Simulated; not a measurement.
An input:

Input:
```yaml
crystal:
  lattice:
    - [-2.3258068398, 2.3258068398, 9.1582892634]
    - [2.3258068398, -2.3258068398, 9.1582892634]
    - [2.3258068398, 2.3258068398, -9.1582892634]
  atoms:
    - { symbol: La, position: [0.320901327, 0.320901327, 0.0] }
    - { symbol: La, position: [0.679098673, 0.679098673, 0.0] }
    - { symbol: La, position: [0.5, 0.0, 0.5] }
    - { symbol: La, position: [0.0, 0.5, 0.5] }
    - { symbol: Sb, position: [0.8618397257, 0.8618397257, 0.0] }
    - { symbol: Sb, position: [0.1381602743, 0.1381602743, 0.0] }
kpoints:
  mp_grid: { grid: [12, 12, 12] }
hamiltonian:
  xc: r2scan
  pseudopotentials: { kind: paw }
scf:
  occupations: { method: gaussian, width: 0.05 }
relax:
  f_tol: 0.01
  max_steps: 60
  cell: { stress_tol: 0.008 }
output: { eigenvalues: true }
```

Problem. How many symmetry operations and irreducible k-points will the run report?

Solution. 16 operations, 163 of 1728 k-points.

Problem. With a cutoff of 500 eV, how many plane waves at Γ?

Solution. 5045.

It took very roughly 9 core-minutes on shared server cores.

Space group I4/mmm. The first step of the workflow began from a Materials Project structure, measured or hypothetical; the Crystallography Open Database files this formula in space group No. 139, but the cells were not matched. Its standing as an ambient phase is unchecked. The r²SCAN relaxation kept the symmetry of its start; its stability against distortions is not shown here. Spin–orbit coupling is left out wherever it is not named.

Potentials: the later of the program's two PAW sets.

The program is a plane-wave DFT code.
